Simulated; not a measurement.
According to DFT-PBE with PAW potentials, CaMg₂Bi₂ in the trigonal phase (P-3m1; Mg on 2d, Bi on 2d, Ca on 1a) relaxes to a = 4.791 Å, c = 7.727 Å. Against the elements it lies at -0.55 eV/atom, with no fitted shifts.

The Kohn–Sham gap is 0.44 eV (direct). The valence maximum lies at Γ and the conduction minimum at Γ. The electron mass is 0.032, 0.037, 0.037 mₑ (principal values). The hole mass is 0.029, 1.2, 1.2 mₑ (principal values).

An equation-of-state fit gives a bulk modulus of 348 kbar.

The workflow started from an entry of the Crystallography Open Database (COD). Whether it is the stable phase at ambient conditions was not checked. Symmetry was held in the PBE relaxation; whether a distortion lowers the energy is not shown. The references are the lowest solids computed at this level, not always the standard phases. Spin–orbit coupling is left out wherever it is not named.

Potentials: the later of the program's two PAW sets.
